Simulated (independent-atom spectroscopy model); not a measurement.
# X-ray reflectivity of MoS₂ / PbS / Si

Simulated: specular X-ray reflectivity by Parratt recursion with Névot-Croce roughness and Henke factors; no beam divergence or background; θ is the grazing angle of incidence, not 2θ. Photon energy 8047.8 eV; layers from the top.

```
layer  density (g/cm³)  thickness (nm)  roughness of its top (nm)
 MoS₂             4.51            3.98                       0.13
  PbS             6.83            5.32                       0.17
   Si             2.33       substrate                       0.54
```

```
θ (°)  log₁₀ R
  0.1    -0.02
 0.15    -0.03
  0.2    -0.05
 0.25    -0.17
  0.3    -0.32
 0.35    -0.53
  0.4    -0.82
 0.45    -1.20
  0.5    -1.73
 0.55    -2.57
  0.6    -4.64
 0.65    -2.83
  0.7    -2.53
 0.75    -2.48
  0.8    -2.57
 0.85    -2.78
  0.9    -3.10
 0.95    -3.52
    1    -3.70
 1.05    -3.46
  1.1    -3.25
 1.15    -3.15
  1.2    -3.14
 1.25    -3.21
  1.3    -3.35
 1.35    -3.56
  1.4    -3.87
 1.45    -4.24
  1.5    -4.50
 1.55    -4.41
  1.6    -4.26
 1.65    -4.19
  1.7    -4.22
 1.75    -4.34
  1.8    -4.53
 1.85    -4.77
  1.9    -4.89
 1.95    -4.77
    2    -4.59
 2.05    -4.46
  2.1    -4.40
 2.15    -4.39
  2.2    -4.43
 2.25    -4.52
  2.3    -4.63
 2.35    -4.74
  2.4    -4.84
 2.45    -4.91
  2.5    -4.94
 2.55    -4.97
```

The reflectivity stays below one half from 0.3° on. Away from its ends the grid shows 4 minima deeper than 0.02 in log₁₀ R, and log₁₀ R is -5.0 at 2.55°.
